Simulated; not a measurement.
## How far is this NbP from the hull?

All numbers below come from DFT PBE, scalar-relativistic, plane waves, PAW. All cells share a 420 eV cutoff and Γ-centred k meshes spaced at most about 0.3 Å⁻¹ (about 0.25 or finer for metals, 2π included). No spin polarisation.

Energies over the elements count from the elements' standard structures at the same level, with no fitted energy shifts. The references include black phosphorus.

These are static total energies at zero pressure. The reference form of P is held partly by dispersion forces, which this level lacks.

The competitors are the elements and 6 reference phases of this chemical system (from databases or known types: Nb2P, Nb3P, Nb5P3, Nb7P4, NbP, NbP2), relaxed at the same level; other known phases may be missing.

The candidate was reached from: ScTe type (P6_3/mmc).

```
CELL_PARAMETERS angstrom
3.31446 0.00000 0.00000
-1.65723 2.87040 0.00000
0.00000 0.00000 6.72273
ATOMIC_POSITIONS crystal
Nb 0.00000 0.00000 0.00000
Nb 0.00000 0.00000 0.50000
P 0.33333 0.66667 0.25000
P 0.66667 0.33333 0.75000
```

Task: Where does it stand against these competitors?

Result: Not the lowest form: another structure of the same formula lies lower. Its formation energy is -0.980 eV/atom. The lowest competing phase at this composition is this:

```csv
phase,space group,source,share of atoms,ΔE_f (eV/atom)
NbP,I4_1md (No. 109),Materials Project,1.0000,-1.039
```

The candidate lies 59 meV/atom above this phase. The candidate matches no cell in the subsets of the Crystallography Open Database and the Materials Project at hand. It is metastable at best. Checks: no imaginary mode at Γ (other wave vectors untested). The Crystallography Open Database lists this formula in another space group (No. 141).
